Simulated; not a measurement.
The relaxed structure here is a generated cell of In2Ag: the first start was made by placing the elements on the sites of a structure type, and the end was not matched to a known phase here, so it may be hypothetical.

One stationary structure of In2Ag. Space group Fd-3m (No. 227), AFLOW prototype A2B_cF24_227_c_a (C9, as in SiO2). All values below come from PBEsol (plane waves to 420 eV, PAW, scalar-relativistic).

```cif
data_Ag2In4
_chemical_formula_sum 'In4 Ag2'
_space_group_name_H-M_alt 'P 1'
_space_group_IT_number 1
_cell_length_a 8.49487
_cell_length_b 8.49487
_cell_length_c 8.49487
_cell_angle_alpha 60.000
_cell_angle_beta 60.000
_cell_angle_gamma 60.000
loop_
_space_group_symop_operation_xyz
  'x, y, z'
loop_
_atom_site_label
_atom_site_type_symbol
_atom_site_fract_x
_atom_site_fract_y
_atom_site_fract_z
_atom_site_occupancy
In1 In 0.12500 0.12500 0.12500 1
In2 In 0.62500 0.12500 0.12500 1
In3 In 0.12500 0.62500 0.12500 1
In4 In 0.12500 0.12500 0.62500 1
Ag1 Ag 0.25000 0.25000 0.25000 1
Ag2 Ag 0.00000 0.00000 0.00000 1
```

```json
{
  "volume_per_atom": "72.24 Å³",
  "band_gap": "no gap (metallic)",
  "Density of states at the Fermi level": "about 0.80 states/eV/atom (0.05 eV Fermi–Dirac broadening, 7×7×7 k-mesh)",
  "shortest_distances": "Ag–In 2.60 Å",
  "k-mesh": "7×7×7"
}
```

Band energies at high-symmetry points (eV from the Fermi level; labels of this space group; no spin-orbit coupling), from −5 eV up to 1.6 eV:

```json
[
 {"point": "Γ", "energies": "-4.96 -4.96 -3.65 -3.46 -3.46 -3.46 -0.67 -0.67 -0.67 1.12 1.12"},
 {"point": "X", "energies": "-3.67 -3.67 -1.29 -1.29 0.51 0.51 1.15 1.15 1.26 1.26"},
 {"point": "U", "energies": "-4.99 -3.68 -3.63 -1.53 -0.98 0.23 0.33 0.81 1.17"},
 {"point": "K", "energies": "-4.99 -3.68 -3.63 -1.53 -0.98 0.23 0.33 0.81 1.17"},
 {"point": "L", "energies": "-4.80 -3.56 -3.56 -2.24 -0.25 -0.25 -0.02 1.03 1.52 1.52"},
 {"point": "W", "energies": "-3.67 -3.67 -1.25 -1.25 0.28 0.28 1.02 1.02 1.54 1.54"}
]
```

No spin polarisation in the result.

The run could not lose the symmetry of its start: the end is stationary, and may be a saddle point rather than a minimum.

All atoms sit on sites fixed by symmetry, so only the cell could relax.
